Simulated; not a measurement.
**Which starts lead to the lowest K3Ba2Ir2 cell?**

Method: DFT PBE, scalar-relativistic, plane waves, PAW. Each cell gets a short relaxation within its symmetry: No spin polarisation. Energies are free energies per atom, good to about 0.1 eV/atom between metallic cells, end volumes are rough, and groups of ends are read at 0.1 Å.

The candidates are elements ordered on the sites of database types, cells proposed by chemical analogy and random cells on Wyckoff sites, with guessed sizes.

| # | made from | sites | V start (Å³/atom) |
| --- | --- | --- | --- |
| 1 | random sites (P6/mmm) | K 3g; Ba 2e; Ir 2c | 37.1 |
| 2 | random sites (R-3m) | K 9e; Ba 6c; Ir 6c | 31.5 |
| 3 | random sites (P6/mmm) | K 2c, 1b; Ba 2e; Ir 2d | 31.6 |
| 4 | proposed by analogy (R-3m) | K 3a, 6c; Ba 6c; Ir 6c | 28.7 |
| 5 | ordering on the Li5Sn2 type (R-3m) | K 3b, 6c; Ba 6c; Ir 6c | 30.2 |
| 6 | proposed by analogy (I4/mmm) | K 2a, 4e; Ba 4e; Ir 4e | 28.7 |
| 7 | random sites (P6/mmm) | K 2d, 1a; Ba 2e; Ir 2c | 33.7 |
| 8 | random sites (P4mm) | K 2c, 1b; Ba 2c; Ir 1b, 1a | 29.9 |
| 9 | random sites (R-3m) | K 3a, 6c; Ba 6c; Ir 6c | 32.1 |
| 10 | ordering on the Cu7Si2 type (P3m1) | K 1c, 1b, 1b; Ba 1a, 1b; Ir 1c, 1a | 30.2 |
| 11 | random sites (R-3m) | K 9d; Ba 3a, 3b; Ir 6c | 33.4 |
| 12 | random sites (P-6m2) | K 2g, 1d; Ba 1a, 1e; Ir 2i | 30.4 |
| 13 | random sites (P6/mmm) | K 3f; Ba 2e; Ir 1a, 1b | 37.1 |
| 14 | random sites (R-3m) | K 9e; Ba 6c; Ir 3b, 3a | 34.2 |
| 15 | random sites (I4/mmm) | K 4e, 2b; Ba 4d; Ir 4c | 35.1 |
| 16 | ordering on the Ta2O5 type (P2/m) | K 2m, 1c; Ba 2n; Ir 2m | 30.2 |
| 17 | random sites (P-6m2) | K 3k; Ba 1b, 1a; Ir 2h | 35.9 |
| 18 | random sites (P-3m1) | K 3f; Ba 2d; Ir 1a, 1b | 37.3 |
| 19 | random sites (P6/mmm) | K 2c, 1b; Ba 2d; Ir 2e | 36.1 |
| 20 | proposed by analogy (P-3m1) | K 2d, 1b; Ba 2c; Ir 2d | 28.7 |
| 21 | random sites (P-6m2) | K 3j; Ba 1b, 1a; Ir 2h | 30.0 |
| 22 | random sites (R-3m) | K 9e; Ba 3b, 3a; Ir 6c | 30.7 |
| 23 | ordering on the TmCd2 type (P3m1) | K 1a, 1a, 1a; Ba 1b, 1c; Ir 1b, 1c | 30.2 |
| 24 | random sites (I4/mmm) | K 4c, 2a; Ba 4d; Ir 4e | 30.7 |
| 25 | proposed by analogy (R-3m) | K 3a, 6c; Ba 6c; Ir 6c | 28.7 |

Q: Rank the ends, and say which starts fall together.

A: The lowest end, though stopped early, has space group P-3m1 (No. 164) and 43.7 Å³/atom; only candidate 20 reaches it. The lowest start before relaxing, candidate 4, ends 0.29 eV/atom higher, so unrelaxed energies would have misled.

```
 #  E start (eV/atom)  E end (eV/atom)  end group  V end (Å³/atom)       finished  same end as
20               0.99             0.00      P-3m1             43.7  stopped early            -
 6               1.29             0.27     I4/mmm             40.8  stopped early            -
 4               0.57             0.29       R-3m             40.3  stopped early            -
 5               0.58             0.38       R-3m             38.1            yes            -
23               0.98             0.40      P-3m1             39.2  stopped early            -
 8               1.55             0.41       P4mm             37.9            yes            -
10               0.82             0.49       P3m1             42.1  stopped early            -
 9               1.30             0.54       R-3m             38.9  stopped early            -
25               0.60             0.57       R-3m             30.2            yes            -
16               1.64             0.59       P2/m             54.6            yes            -
14               0.93             0.64       R-3m             34.4            yes            -
24               1.06             0.65     I4/mmm             40.2            yes            -
 2               2.01             0.71       R-3m             58.6            yes            -
15               0.81             0.78     I4/mmm             40.3            yes            -
13               2.26             0.83     P6/mmm             70.7            yes            -
19               1.18             0.99     P6/mmm             37.0            yes            -
12               3.40             1.00      P-6m2             35.1            yes            -
 7               1.60             1.02     P6/mmm             41.2            yes            -
 3               1.97             1.11     P6/mmm             36.9  stopped early            -
18               1.18             1.11     P6/mmm             31.3            yes            -
22               1.65             1.13       R-3m             36.1            yes            -
11               1.29             1.13       R-3m             35.4            yes           22
21               1.79             1.20      P-6m2             46.0            yes            -
17               1.50             1.20      P-6m2             42.7            yes           21
 1               1.84             1.23     P6/mmm             34.8            yes            -
```

Energies count from the lowest end; groups are read at 0.1 Å. Cells stopped early, at the step cap or the time limit, are upper bounds. Ends are matched loosely, so a merged end can be a slightly distorted copy, and ends listed apart can be strained forms of one structure.

These runs have no spin–orbit coupling, which can matter for Ir. The runs shown took about 45 CPU minutes on Arm Neoverse V2, a shared host. Some types were kept out of the candidates beforehand, so the set may lack a known form.
